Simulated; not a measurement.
Cu3Sn (space group P6_3/mmc)

```cif
data_Cu6Sn2
_chemical_formula_sum 'Cu6 Sn2'
_space_group_name_H-M_alt 'P 1'
_space_group_IT_number 1
_cell_length_a 5.50961
_cell_length_b 5.50961
_cell_length_c 4.27504
_cell_angle_alpha 90.000
_cell_angle_beta 90.000
_cell_angle_gamma 120.000
loop_
_space_group_symop_operation_xyz
  'x, y, z'
loop_
_atom_site_label
_atom_site_type_symbol
_atom_site_fract_x
_atom_site_fract_y
_atom_site_fract_z
_atom_site_occupancy
Cu1 Cu 0.15541 0.84459 0.75000 1
Cu2 Cu 0.84459 0.15541 0.25000 1
Cu3 Cu 0.31081 0.15541 0.25000 1
Cu4 Cu 0.68919 0.84459 0.75000 1
Cu5 Cu 0.15541 0.31081 0.75000 1
Cu6 Cu 0.84459 0.68919 0.25000 1
Sn1 Sn 0.33333 0.66667 0.25000 1
Sn2 Sn 0.66667 0.33333 0.75000 1
```

The volume is varied about the relaxed value V₀ at fixed cell shape. The atoms relax within the cell's symmetry.

The numbers are results of r2SCAN (plane waves to 500 eV, PAW, scalar-relativistic), not measurements. k mesh 10×10×11 (Γ-centred), Fermi-Dirac smearing 0.05 eV. The energy includes the smearing's −TS. Cu3Sn is run without spin polarisation. Cu3Sn was relaxed with its symmetry unable to fall. This structure of Cu3Sn comes from the Materials Project and wasn't matched to a measured cell, so whether it has been observed is unchecked. The zero of ΔE is the relaxed starting cell.

```
V (Å³/atom)  ΔE (eV/atom)
-----------  ------------
12.643                  …
12.878                  …
13.112              0.028
13.346              0.015
13.580              0.007
13.814              0.002
14.048              0.000
14.282              0.001
14.517              0.006
14.751              0.012
14.985              0.021
15.219              0.032
15.453                  …
```

Some entries are withheld; supply them.


- 12.643, ΔE (eV/atom): 0.068
- 12.878, ΔE (eV/atom): 0.045
- 15.453, ΔE (eV/atom): 0.044

(Under strain, the slope of the energy per volume gives the stress and its curvature an elastic modulus.)
